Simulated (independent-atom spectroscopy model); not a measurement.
GdRuC₂: calculated X-ray and electron spectroscopy data

Density 8.878 g/cm³ (from a DFT-relaxed cell); formula mass 282 g/mol; mass fractions Gd 55.7 %, Ru 35.8 %, C 8.5 %.

**Photon attenuation.** Mixture-rule values, computed from tabulated elemental coefficients (Elam et al. 2002): photoabsorption, coherent and incoherent scattering.

```
hν (keV)  μ/ρ (cm²/g)  half-value layer (mm)  photo (%)  coherent (%)  incoherent (%)
       5        425.9                0.00183       98.8           1.2             0.0
    5.61        316.7                0.00247       98.5           1.4             0.0
   8.048        286.5                0.00272       98.8           1.2             0.0
      20        29.70                 0.0263       95.3           4.4             0.3
    21.1        25.73                 0.0303       94.9           4.7             0.4
      80        3.911                  0.200       93.0           4.1             2.9
     356       0.1520                   5.14       38.4           7.0            54.6
     366       0.1465                   5.33       37.0           6.9            56.1
   661.7      0.08077                   9.67       15.5           4.0            80.5
```

**X-ray fluorescence.** Simulated primary fluorescence of a thick homogeneous sample (Sherman equation, xraylib cascade cross sections); no secondary enhancement or detector response. Only a fixed set of main lines is modelled (Kα, Kβ; from Sc Lℓ, Lη, Lα, Lβ1-4,6,15, Lγ1-3; from Gd Mα and Mβ, which are rough), and Siegbahn partners within 80 eV are merged at their weighted mean. Lines under 1 keV or 0.3 % are left out.

Conditions: 12 keV photons, incidence 90°, take-off 30° from the surface.

```tsv
energy (keV)	assignment	relative intensity	depth (μm)
1.185	Gd Mα1,2	0.64	0.23
2.558	Ru Lα1,2	2.0	0.42
2.683	Ru Lβ1	0.81	0.47
2.755	Ru Lβ3,4	0.37	0.50
5.362	Gd Lℓ	3.2	1.4
6.050	Gd Lη	1.6	1.8
6.054	Gd Lα1,2	100.0	1.8
6.687	Gd Lβ4	12.2	2.2
6.713	Gd Lβ1	73.9	2.2
6.832	Gd Lβ3	18.2	2.3
6.867	Gd Lβ6	1.3	2.3
7.102	Gd Lβ2,15	23.5	2.5
7.790	Gd Lγ1	10.9	1.9
8.098	Gd Lγ2,3	5.5	1.7
```

The depth is the 1/e sampling depth of each line in this geometry.

**Photoelectron survey.** Simulated survey. Each area is atoms × Dirac-Hartree-Slater cross section × dipole angular factor (unpolarised light) × TPP-2M mean free path, with flat transmission and tabulated elemental binding energies, so there are no chemical shifts. The TPP-2M gap parameter is set to 0, which shortens the paths if the solid is an insulator. Listed are full shells bound by more than 14 eV, with kinetic energy above 150 eV and area above 1 % of the strongest (a doublet is listed only if both partners pass the cuts on binding and kinetic energy, and then whole if its stronger partner passes 1 %); Auger lines and the 2s levels of N, O and F are left out, and shallow levels are bands in real solids.

Conditions: photon energy 1253.6 eV, 90° between source and analyser.

| binding energy (eV) | assignment | relative intensity |
| --- | --- | --- |
| 18.0 | C 2s | 1.2 |
| 20.0 | Gd 5p | 8.8 |
| 36.0 | Gd 5s | 3.1 |
| 43.2 | Ru 4p3/2 | 11.4 |
| 46.3 | Ru 4p1/2 | 5.8 |
| 75.0 | Ru 4s | 5.6 |
| 142.6 | Gd 4d | 100.0 |
| 271.0 | Gd 4p3/2 | 33.1 |
| 280.0 | Ru 3d5/2 | 72.4 |
| 284.2 | Ru 3d3/2 | 49.7 |
| 284.2 | C 1s | 22.4 |
| 286.0 | Gd 4p1/2 | 14.3 |
| 378.6 | Gd 4s | 12.5 |
| 461.5 | Ru 3p3/2 | 52.3 |
| 483.3 | Ru 3p1/2 | 25.4 |
| 586.1 | Ru 3s | 18.3 |
